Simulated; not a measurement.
An input:

Input:
```yaml
crystal:
  lattice:
    - [0.0, 3.1357640866, 3.1357640866]
    - [3.1357640866, 0.0, 3.1357640866]
    - [3.1357640866, 3.1357640866, 0.0]
  atoms:
    - { symbol: Ba, position: [0.0, 0.0, 0.0] }
    - { symbol: S, position: [0.5, 0.5, 0.5] }
kpoints:
  mp_grid: { grid: [8, 8, 8] }
  band_path:
    path:
      - [[0.0, 0.0, 0.0], [0.5, 0.0, 0.5], [0.625, 0.25, 0.625]]  # Γ-X-U
      - [[0.375, 0.375, 0.75], [0.0, 0.0, 0.0], [0.5, 0.5, 0.5], [0.5, 0.25, 0.75], [0.5, 0.0, 0.5]]  # K-Γ-L-W-X
      - [VBM, CBM]
    npoints: 18
basis: { xc_grid: 2 }
hamiltonian:
  xc: lda
  pseudopotentials: { kind: paw }
scf:
  n_extra_bands: 8
  convergence: { dr2_threshold: 0.0000000001 }
  occupations: { method: fixed }
checkpoint: { write: static.run }
output:
  forces: true
  stress: true
  eigenvalues: true
  cutoff_correction: 700 eV
  dos:
    e_range: [-15.0, 12.0]
    de: 0.05
    nscf_kmesh: { grid: [12, 12, 12] }
    projected: { site_lists: { cell: [Ba, S] } }
```

Q: How many symmetry operations and irreducible k-points will the run report?

A: 48 operations, 29 of 512 k-points.

Q: With a cutoff of 420 eV, how many plane waves at Γ?

A: 1243.

It took very roughly 10 core-seconds on shared server cores.

Space group Fm-3m (rock salt). The LDA relaxation kept the symmetry of its start; phonons on a q-mesh show no instability. Scalar-relativistic: spin–orbit coupling is off unless named, which matters more the heavier the elements.

Potentials: the later of the program's two PAW sets.

The program is a plane-wave DFT code.
